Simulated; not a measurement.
### Question
Ti₂N (anti-anatase, I4_1/amd) is relaxed with PBE in a plane-wave PAW code. What lattice parameters of the conventional cell result?

### Answer
a = 4.146 Å, c = 8.874 Å.

### Question
Give the free coordinates with the occupied sites.

### Answer
In one choice of origin and axes:

```
atom  site  symmetry       x       y       z
----  ----  --------  ------  ------  ------
Ti      8e      2mm.  0.0000  0.0000  0.2310
N       4a      -4m2  0.0000  0.0000  0.0000
```

### Question
Is it a metal or does it have a gap at this level?

### Answer
No gap at this level.

The first step of the workflow began from a Materials Project structure, measured or hypothetical; the Crystallography Open Database files this formula in space group No. 141, but the cells were not matched. Whether it is the stable phase at ambient conditions was not checked. Symmetry was held in the PBE relaxation; of distortions, only those at the zone centre were tested. The run is not spin-polarised.

Potentials: the later of the program's two PAW sets.
